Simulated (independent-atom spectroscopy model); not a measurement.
X-ray reflectivity of Nb₂O₅ / CuO / SiO₂

Model calculation of the specular X-ray reflectivity by Parratt recursion with Névot-Croce roughness and Henke factors; no beam divergence or background; θ is the grazing angle of incidence, not 2θ. Photon energy 6930.3 eV; layers from the top.

```
layer  density (g/cm³)  thickness (nm)  roughness of its top (nm)
Nb₂O₅             4.37            4.56                       0.32
  CuO             6.11            13.5                       0.33
 SiO₂              2.2       substrate                       0.18
```

(θ (°), log₁₀ R): (0.100, -0.01), (0.150, -0.02), (0.200, -0.03), (0.250, -0.04), (0.300, -0.06), (0.350, -0.11), (0.400, -0.28), (0.450, -0.94), (0.500, -2.79), (0.550, -1.61), (0.600, -1.78), (0.650, -2.60), (0.700, -2.86), (0.750, -2.23), (0.800, -2.19), (0.850, -2.53), (0.900, -3.56), (0.950, -3.17), (1.000, -2.61), (1.050, -2.51), (1.100, -2.69), (1.150, -3.19), (1.200, -4.06), (1.250, -3.37), (1.300, -3.05), (1.350, -3.06), (1.400, -3.34), (1.450, -4.10), (1.500, -4.93), (1.550, -3.84), (1.600, -3.64), (1.650, -3.80), (1.700, -4.38), (1.750, -5.11), (1.800, -4.16), (1.850, -3.89), (1.900, -3.94), (1.950, -4.34), (2.000, -5.89), (2.050, -4.61), (2.100, -4.09), (2.150, -3.97), (2.200, -4.11), (2.250, -4.57), (2.300, -5.86), (2.350, -4.83), (2.400, -4.38), (2.450, -4.31), (2.500, -4.50), (2.550, -5.05)

The reflectivity stays below one half from 0.45° on. Away from its ends the grid shows 8 minima deeper than 0.02 in log₁₀ R, and log₁₀ R is -5.1 at 2.55°.
